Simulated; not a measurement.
Relaxed-ion elastic tensor of WO3 (ReO3 type, Pm-3m) in GPa (Voigt order), the unnamed program at the PBE level (PAW); density 6.87 g/cm³, 14.00 Å³ per atom.

```
 611  44.0  44.0   0.0   0.0   0.0
44.0   611  44.0   0.0   0.0   0.0
44.0  44.0   611   0.0   0.0   0.0
 0.0   0.0   0.0  69.2   0.0   0.0
 0.0   0.0   0.0   0.0  69.2   0.0
 0.0   0.0   0.0   0.0   0.0  69.2
```

Task: Is the crystal mechanically stable?

Result: Yes: the smallest eigenvalue of C is 69.2 GPa.

Task: Work out the Voigt, Reuss and Hill averages.

Result: K_V = 233, K_R = 233, K_H = 233; G_V = 155, G_R = 99.2, G_H = 127 GPa.

Task: Give Young's modulus, Poisson's ratio, Pugh's ratio and the universal anisotropy index.

Result: E = 9KG/(3K + G) = 323 GPa; ν = 0.27; K/G = 1.83 (near the Pugh limit of 1.75, no verdict); A_U = 5G_V/G_R + K_V/K_R − 6 = 2.80.

Task: Estimate the sound speeds and the Debye temperature.

Result: v_l = √((K + 4G/3)/ρ) = 7650 m/s, v_t = √(G/ρ) = 4300 m/s, mean 4780 m/s; Θ = (h/k)(3n/4πV)^(1/3) v_m = 591 K.

Task: Give the Zener ratio and Young's modulus along [100], [110] and [111].

Result: A = 2C44/(C11 − C12) = 0.24; 1/E = S11 − 2(S11 − S12 − S44/2)Γ with Γ = 0, 1/4, 1/3 gives 605, 228, 189 GPa.

Task: Solve the Christoffel equation for the three sound speeds along [100], [110], [111].

Result: Eigenvalues of C_ijkl n_j n_l equal ρv². In km/s, slowest first: [100] 3.17, 3.17, 9.43; [110] 3.17, 6.42, 7.60; [111] 5.55, 5.55, 6.88.

The cell is a constructed one: a structure type filled with these elements; the Crystallography Open Database copy checked does not list it. COD files the formula under space group No. 2, 14, 62, 129, 130, 191, so this cell is another polymorph or a model. Its standing as an ambient phase is unchecked. The cell was relaxed with PBE under the symmetry of its start. At this level the phase is dynamically unstable (imaginary phonons). The run is not spin-polarised. No Hubbard U is applied. Spin–orbit coupling is left out wherever it is not named.

Potentials: the later of the program's two PAW sets.
